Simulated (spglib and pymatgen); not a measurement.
# ZnRh: a form to analyse

This cell was written in a non-standard basis with a shifted origin.

```cif
data_RhZn
_chemical_formula_sum 'Rh1 Zn1'
_space_group_name_H-M_alt 'P 1'
_space_group_IT_number 1
_cell_length_a 5.17923
_cell_length_b 4.22882
_cell_length_c 4.22882
_cell_angle_alpha 60.000
_cell_angle_beta 90.000
_cell_angle_gamma 144.736
loop_
_space_group_symop_operation_xyz
  'x, y, z'
loop_
_atom_site_label
_atom_site_type_symbol
_atom_site_fract_x
_atom_site_fract_y
_atom_site_fract_z
_atom_site_occupancy
Rh1 Rh 0.84161 0.51592 0.04895 1
Zn1 Zn 0.34161 0.51592 0.04895 1
```

Question: Reduce this cell to its standard setting and name the space group.

Answer: Cubic, point group m-3m, Pearson symbol cP2, CsCl type structure; the primitive cell holds 2 atoms. Sites, in one of the equivalent choices of origin:

Space group Pm-3m (No. 221); a = b = c = 2.9902 Å, α = β = γ = 90.00°

```csv
atom,site,symmetry,x,y,z
Zn,1b,m-3m,0.5000,0.5000,0.5000
Rh,1a,m-3m,0.0000,0.0000,0.0000
```

The structure is the DFT-relaxed one (GGA, GGA+U or r2SCAN) of Materials Project entry mp-6938. By spglib and pymatgen, symprec 0.01 Å.
